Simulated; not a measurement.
## Gd4Co2Sn5: what a change of hamiltonian.xc does

All numbers are calculated (PBE, collinear spin, no spin-orbit coupling; PAW set soft_2, 420 eV, k-mesh 8×8×4), not measured. These are the settings of the reference run.

Cell:

```
CELL_PARAMETERS angstrom
6.96057 -2.23389 0.04916
6.96057 2.23389 0.04916
-6.64158 0.00000 8.45037
ATOMIC_POSITIONS crystal
Co 0.22818 0.22818 0.14497
Co 0.77182 0.77182 0.85503
Gd 0.06545 0.06545 0.71897
Gd 0.93455 0.93455 0.28103
Gd 0.67104 0.67104 0.28584
Gd 0.32896 0.32896 0.71416
Sn 0.34898 0.34898 0.02596
Sn 0.65102 0.65102 0.97404
Sn 0.37391 0.37391 0.45078
Sn 0.62609 0.62609 0.54922
Sn 0.00000 0.00000 0.00000
```

The reference run of this cell is solved again as a single point with these keys changed:

| key | reference run | changed run |
| --- | --- | --- |
| hamiltonian.xc | pbe | lda |

Task: How far do the results move?

Result: 

| quantity | reference run | changed run |
| --- | --- | --- |
| pressure (GPa) | 0.0 | -6.2 |
| largest force (eV/Å) | 0.01 | 0.25 |
| gap on the mesh (eV) | 0.00 | 0.00 |
| moment of the cell (μB) | 28.77 | 28.45 |

The Hamiltonian isn't the same, so energies aren't compared. It took 23 iterations.

Caveats: the reference run: Gd without a U keeps its half-filled shell, but its 4f levels lie too near the Fermi level; the reference run: open f or d shells may hold a state above the lowest; a single point, atoms not relaxed again.

Run times: of two timed runs behind this (inputs of 11 atoms), the shorter needed 85 s of wall time and the longer 9.8 min, on 8 threads of Arm Neoverse V1. For example: PBE cell relaxation, 9.8 min. Launch command: `dft run input.yaml --threads 8 --pin off --max-ram 14336MiB --backend cpu --events-out ev --progress --plain --runs-dir out`. The hosts were shared, and the program was a development build.
